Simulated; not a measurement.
An ordered 8-atom cell of Cd2TeS on the zincblende lattice (I-42d) at its r2SCAN geometry, run at 2 levels of theory. No spin polarisation. The prototype was imposed, so other structures may be more stable.

The HSE06 input:
```yaml
crystal:
  lattice:
    - [-3.1086396841, 3.1086396841, 6.1926316914]
    - [3.1086396841, -3.1086396841, 6.1926316914]
    - [3.1086396841, 3.1086396841, -6.1926316914]
  atoms:
    - { symbol: S, position: [0.0, 0.0, 0.0] }
    - { symbol: Cd, position: [0.625, 0.6614761799, 0.5364761799] }
    - { symbol: S, position: [0.25, 0.75, 0.5] }
    - { symbol: Cd, position: [0.9114761799, 0.375, 0.0364761799] }
    - { symbol: Te, position: [0.5, 0.5, 0.0] }
    - { symbol: Cd, position: [0.125, 0.0885238201, 0.4635238201] }
    - { symbol: Te, position: [0.75, 0.25, 0.5] }
    - { symbol: Cd, position: [0.3385238201, 0.875, -0.0364761799] }
kpoints:
  mp_grid: { grid: [4, 4, 4] }
  band_path:
    path:
      - [0.0, 0.0, 0.0]
      - [0.0, 0.0, 0.5]
      - [0.25, 0.25, 0.25]
      - [0.0, 0.5, 0.0]
      - [0.5, 0.5, -0.5]
      - [0.3129985103, 0.6870014897, -0.3129985103]
      - [-0.3129985103, 0.3129985103, 0.3129985103]
      - [-0.1259970207, 0.1259970207, 0.5]
      - [0.5, 0.5, -0.1259970207]
    npoints: 1
hamiltonian:
  xc: hse06
scf:
  occupations: { method: fixed }
  n_extra_bands: 6
output:
  forces: true
  stress: true
  eigenvalues: true
  write_density: true
  write_potential: true
  elf: true
  volumetric_format: npy
```

Main results, then, where recorded, the levels near the gap in eV from the Fermi energy (columns number the bands from 0), one row a point of the path (Γ, X, P, N, M, S, S₀, R, G):
```
Crystal: 8 atoms, lattice volume = 239.373 Å³
Symmetry: 8 space group operations
Space group: I-42d (ITA 122)
```
```
Basis set: ecut = 420 eV, 4709 PW (Γ)
k-points: 13 of 64 (time reversal used)
Exchange kernel: α = 0.2500, screened, ω = 0.2079 Å⁻¹, Wigner–Seitz truncation, v(0) = 1046.8693 eV·Å³, q-mesh 4×4×4
hybrid outer 1: dexx = +3.857e-2 eV, tail = 2.08e-4 eV
hybrid outer 2: dexx = +1.423e-6 eV, tail = 9.69e-8 eV, Δε = 2.59e-3 eV, ΔF = 4.38e-3 eV/Å
hybrid outer 3: dexx = +1.345e-9 eV, tail = 5.09e-10 eV, Δε = 1.64e-4 eV, ΔF = 1.61e-5 eV/Å
hybrid SCF converged: 3 outer / 14 inner (+4 warm-up)
Free energy (F): -48811.487645 eV
Fermi energy:    6.537988 eV
--- Forces (eV/Å), atoms counted from 1 ---
  atom   1  S       0.00000      0.00000      0.00000
  atom   2  Cd    -0.02118      0.00000      0.00000
  atom   3  S       0.00000      0.00000      0.00000
  atom   4  Cd      0.00000    -0.02118      0.00000
  atom   5  Te      0.00000      0.00000      0.00000
  atom   6  Cd      0.02118      0.00000      0.00000
  atom   7  Te      0.00000      0.00000      0.00000
  atom   8  Cd      0.00000      0.02118      0.00000
--- Stress (GPa, compression-positive) ---
        0.149363       0.000000       0.000000
        0.000000       0.149363       0.000000
        0.000000       0.000000       0.116513
  P = ⅓ Tr σ = 0.1384 GPa (1.384 kbar)
```
```tsv
band_59	band_60	band_61	band_62	band_63	band_64
-0.165	-0.165	0.000	1.592	3.638	4.086
-0.914	-0.482	-0.482	3.027	3.027	4.611
-0.872	-0.730	-0.730	3.481	3.481	4.098
-1.205	-1.132	-0.429	4.123	4.192	4.804
-1.237	-0.884	-0.884	3.508	3.508	4.197
-1.212	-0.787	-0.555	3.941	4.189	4.385
-1.212	-0.787	-0.555	3.941	4.189	4.385
-0.941	-0.640	-0.640	3.235	3.235	4.891
-0.941	-0.640	-0.640	3.235	3.235	4.891
```

With HSE06 the gap is 1.59 eV and direct, at Γ.

Problem. Another run on the same cell gave
```
Basis set: ecut = 420 eV, 4709 PW (Γ)
k-points: 13 of 64 (time reversal used)
hybrid outer 1: dexx = +5.699e-2 eV, tail = 2.51e-4 eV
hybrid outer 2: dexx = +4.037e-6 eV, tail = 1.44e-7 eV, Δε = 3.13e-3 eV, ΔF = 4.11e-3 eV/Å
hybrid outer 3: dexx = +2.561e-9 eV, tail = 1.24e-9 eV, Δε = 1.75e-4 eV, ΔF = 3.70e-6 eV/Å
hybrid SCF converged: 3 outer / 14 inner (+4 warm-up)
Free energy (F): -48807.560208 eV
Fermi energy:    6.198241 eV
--- Forces (eV/Å), atoms counted from 1 ---
  atom   1  S       0.00000      0.00000      0.00000
  atom   2  Cd    -0.02081      0.00000      0.00000
  atom   3  S       0.00000      0.00000      0.00000
  atom   4  Cd      0.00000    -0.02081      0.00000
  atom   5  Te      0.00000      0.00000      0.00000
  atom   6  Cd      0.02081      0.00000      0.00000
  atom   7  Te      0.00000      0.00000      0.00000
  atom   8  Cd      0.00000      0.02081      0.00000
--- Stress (GPa, compression-positive) ---
        0.016711       0.000000       0.000000
        0.000000       0.016711       0.000000
        0.000000       0.000000      -0.013282
  P = ⅓ Tr σ = 0.0067 GPa (0.067 kbar)
```
```tsv
band_59	band_60	band_61	band_62	band_63	band_64
-0.166	-0.166	0.000	2.196	4.288	4.766
-0.937	-0.495	-0.495	3.682	3.682	5.300
-0.895	-0.751	-0.751	4.148	4.148	4.774
-1.239	-1.164	-0.444	4.809	4.872	5.503
-1.269	-0.906	-0.906	4.166	4.166	4.865
-1.244	-0.810	-0.574	4.609	4.875	5.071
-1.244	-0.810	-0.574	4.609	4.875	5.071
-0.964	-0.657	-0.657	3.892	3.892	5.591
-0.964	-0.657	-0.657	3.892	3.892	5.591
```
Which level of theory gave it?

Solution. It is PBE0, judged by the exchange loop and the size of the gap (a near hybrid could fit too), on 4×4×4; the blocks that differ from the first input, but for the band path:
```yaml
hamiltonian:
  xc: pbe0
```
The PBE0 gap is direct at Γ: 2.20 eV. The mean stress, 0.0 GPa, is small, and the program warns that its thresholds are loose for a hybrid's stress.

Totals of different functionals can't be compared.

No spin-orbit coupling is included; it can move band edges with weight on the heavy atoms by tenths of an eV.

Wall time of the runs with 8 atoms in the input: PBE band structure, 40 s on 2 threads; PBE relaxation, 61 s on 2 threads; PBE0 single point, 95 s on one NVIDIA H100 GPU, with 2 threads; HSE06 single point, 1.7 min on one NVIDIA H100 GPU, with 2 threads; r2SCAN relaxation, 2.1 min on 2 threads. They ran on 2 threads of AMD EPYC 7R13 (Zen 3), plus one NVIDIA H100 GPU for 2 of the runs. Launch command of the longest: `dft run input.yaml --threads 2 --pin off --max-ram 20275MiB --backend cpu --events-out ev --progress --plain --runs-dir out`. Each time covers all that its run computed. The hosts were shared, and the program was a development build.
